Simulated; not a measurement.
# Computed properties of P2Ru

P₂Ru:
```xyz
6
Lattice="5.1404 0.0000 0.0000 0.0000 5.9216 0.0000 0.0000 0.0000 2.9001" Properties=species:S:1:pos:R:3 pbc="T T T"
Ru     0.0000     0.0000     0.0000
Ru     2.5702     2.9608     1.4501
P      0.8346     2.2060     0.0000
P      4.3057     3.7156     0.0000
P      3.4048     0.7548     1.4501
P      1.7355     5.1668     1.4501
```

Space group Pnnm (No. 58); conventional cell a = 5.140 Å, b = 5.922 Å, c = 2.900 Å, α = 90.00°, β = 90.00°, γ = 90.00°.

Method: plane-wave PAW PBE. Structure relaxed to zero pressure with the same functional. Other levels are named where they apply.

### Cell and energy

| Property | Result |
|---|---|
| Volume per atom | 14.71 Å³ |
| Density | 6.13 g/cm³ |
| Formation energy from the elements (no fitted shifts) | -0.64 eV/atom |

### Electronic structure

| Quantity | Value |
|---|---|
| Band gap | 0.49 eV (indirect) |
| Valence-band maximum | on the S–R line, 28 % of the way from S (k = -0.500, -0.500, 0.141 in fractions of the reciprocal vectors) |
| Conduction-band minimum | on the Γ–Z line, 45 % of the way from Γ (k = 0.000, 0.000, 0.224 in fractions of the reciprocal vectors) (2 equivalent valleys) |
| Smallest direct gap on the standard path | 1.24 eV |
| Electron effective mass | 0.40, 0.83, 1.9 mₑ (principal values) |

### Mechanics

| Quantity | Value |
|---|---|
| Bulk modulus (Birch–Murnaghan fit) | 185 GPa |
| Pressure derivative B′ | 4.6 |

The workflow started from an entry of the Crystallography Open Database (COD). Its standing as an ambient phase is unchecked. The PBE relaxation kept the symmetry of its start; whether a distortion lowers the energy is not shown. No spin polarisation was allowed. The references are the lowest solids computed at this level, not always the standard phases. Spin–orbit coupling is left out wherever it is not named.

Potentials: the later of the program's two PAW sets.
